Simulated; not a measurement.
AlCrB:
Space group Cmcm (No. 63); a = 2.967 Å, b = 13.831 Å, c = 2.946 Å, α = 90.00°, β = 90.00°, γ = 90.00°

```
atom  site  symmetry       x       y       z
----  ----  --------  ------  ------  ------
Al      4c       m2m  0.0000  0.6910  0.2500
B       4c       m2m  0.0000  0.5325  0.2500
Cr      4c       m2m  0.0000  0.0837  0.7500
```
(The calculation used a cell of 6 atoms; values per cell refer to that cell.)

Relaxed with PBEsol.

Task: Which orbitals make up the states near the Fermi level in plane-wave PAW PBEsol?

Result: Within 0.5 eV of the Fermi level: Cr 3d 85 %, Al 3p 7 %. Projections are on Löwdin-orthogonalised atomic valence shells; empty p or d shells of many metals are not among them.

Task: Tabulate the density of states.

Result: States/eV per cell of 6 atoms, in 0.25 eV bins, energy from the Fermi level.

```csv
E (eV),total,Cr 3d,B 2p,Al 3p
-7.85,1.31,0.25,0.37,0.31
-7.60,1.31,0.26,0.37,0.31
-7.35,1.42,0.27,0.47,0.31
-7.10,1.51,0.30,0.54,0.30
-6.85,1.40,0.28,0.47,0.30
-6.60,1.40,0.28,0.50,0.28
-6.35,1.41,0.29,0.55,0.26
-6.10,1.94,0.42,0.83,0.32
-5.85,1.63,0.39,0.73,0.23
-5.60,2.25,0.58,1.06,0.28
-5.35,2.11,0.57,0.84,0.41
-5.10,2.21,0.63,0.81,0.51
-4.85,2.22,0.64,0.87,0.49
-4.60,2.76,0.90,1.07,0.58
-4.35,2.81,0.97,0.99,0.67
-4.10,3.56,1.15,1.09,1.13
-3.85,3.15,1.20,0.96,0.85
-3.60,3.06,1.47,0.87,0.61
-3.35,2.83,1.58,0.69,0.46
-3.10,2.42,1.53,0.36,0.41
-2.85,2.85,1.91,0.28,0.48
-2.60,3.23,2.32,0.28,0.48
-2.35,4.26,2.87,0.38,0.79
-2.10,4.42,2.96,0.37,0.87
-1.85,2.59,1.87,0.20,0.41
-1.60,2.06,1.43,0.15,0.28
-1.35,3.43,2.33,0.20,0.50
-1.10,5.97,4.96,0.16,0.55
-0.85,2.50,2.18,0.08,0.17
-0.60,1.86,1.63,0.07,0.11
-0.35,1.88,1.69,0.06,0.09
-0.10,1.81,1.60,0.07,0.10
0.15,2.43,2.03,0.12,0.19
0.40,3.56,2.91,0.21,0.28
0.65,4.78,3.88,0.27,0.39
0.90,5.55,4.47,0.29,0.48
1.15,4.03,2.96,0.40,0.44
1.40,4.10,2.82,0.54,0.40
1.65,3.50,2.14,0.53,0.39
1.90,2.46,1.15,0.36,0.38
2.15,3.56,1.43,0.52,0.50
2.40,3.70,1.39,0.52,0.61
2.65,2.90,1.02,0.46,0.55
2.90,3.19,1.16,0.68,0.54
3.15,2.56,0.89,0.57,0.43
3.40,1.77,0.61,0.45,0.27
3.65,1.72,0.53,0.34,0.29
3.90,2.48,0.78,0.45,0.47
4.15,2.40,0.67,0.43,0.46
4.40,2.20,0.50,0.42,0.47
4.65,2.14,0.43,0.39,0.51
4.90,2.21,0.40,0.42,0.58
```

The start of the workflow was typed in or built on a structure type; neither database checked (COD, Materials Project) lists it. Its standing as an ambient phase is unchecked. The PBEsol relaxation kept the symmetry of its start; its stability against distortions is not shown here. The workflow began spin-polarised and lost its moments.

Potentials: the earlier of the program's two PAW sets. The files were generated under PBE; for other functionals the program regenerates the frozen cores, and for LDA and PBEsol the local potential too.
